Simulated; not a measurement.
**Question.** ScMo3C (anti-perovskite, Pm-3m) is relaxed with plane-wave PAW PBE. What lattice parameters of the conventional cell result?

**Answer.** a = 4.227 Å.

**Question.** Is it a metal or does it have a gap at this level?

**Answer.** No gap at this level.

The start of the workflow was typed in or built on a structure type; neither database checked (COD, Materials Project) lists it. Its standing as an ambient phase is unchecked. The cell was relaxed with PBE under the symmetry of its start; its stability against distortions is not shown here. The run is not spin-polarised. Scalar-relativistic: spin–orbit coupling is off unless named, which matters more the heavier the elements.

Potentials: the earlier of the program's two PAW sets.
